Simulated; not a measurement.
MgSe:
```xyz
2
Lattice="0.0000 2.7542 2.7542 2.7542 0.0000 2.7542 2.7542 2.7542 0.0000" Properties=species:S:1:pos:R:3 pbc="T T T"
Mg     0.0000     0.0000     0.0000
Se     2.7542     2.7542     2.7542
```

x, y and z are the axes in which the lattice vectors are written.

Task: Give the high-frequency dielectric tensor and the Born effective charge tensors of the independent atoms from DFPT, plane-wave PAW PBE.

Result: 
ε∞:
```
6.62  0.00  0.00
0.00  6.62  0.00
0.00  0.00  6.62
```
Z* of atom 1 (Mg), rows: field, columns: displacement, in e:
```
2.48  0.00  0.00
0.00  2.48  0.00
0.00  0.00  2.48
```
Z* of atom 2 (Se), rows: field, columns: displacement, in e:
```
-2.48   0.00   0.00
 0.00  -2.48   0.00
 0.00   0.00  -2.48
```

Static charges for comparison (Bader): Mg1 +1.64, Se2 -1.64 e. Born charges measure polarisation by displacement and can exceed these by far.

Space group Fm-3m (rock salt). The PBE relaxation kept the symmetry of its start; phonons on a q-mesh show no instability. Spin–orbit coupling is left out wherever it is not named.

Potentials: the later of the program's two PAW sets.
